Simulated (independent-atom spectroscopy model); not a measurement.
Simulated: angle-resolved photoelectron peak ratio of a uniform film on a substrate, with effective attenuation lengths from TPP-2M inelastic mean free paths (nominal band gaps) corrected for elastic scattering by the single-scattering albedo, Dirac-Hartree-Slater cross sections, magic-angle geometry in the dipole approximation. Angles are from the surface normal. Film Cu (8.62 g/cm³) on GaAs (5.32 g/cm³), photon energy 1486.7 eV, peaks Cu 2p3/2 (film) and Ga 2p3/2 (substrate).

Attenuation lengths: 0.758 nm for the film peak in the film, 0.563 nm for the substrate peak in the film and 0.826 nm in the substrate.

Task: The model is R = R∞·[1 − exp(−d/(L_f cos θ))]/exp(−d/(L_s cos θ)), with L_f and L_s the lengths of the film and substrate peaks in the film, and R∞ = 2.644 the ratio of the two bulk signals. How thick is the film?

```csv
emission angle (°),film/substrate ratio
0,3.20
10,3.29
20,3.55
30,4.07
40,5.05
45,5.85
50,7.03
55,8.87
```

Result: d = 0.51 nm. At normal emission 1 − exp(−d/L_f) = 0.490 and exp(−d/L_s) = 0.404, which gives R ≈ 3.20.
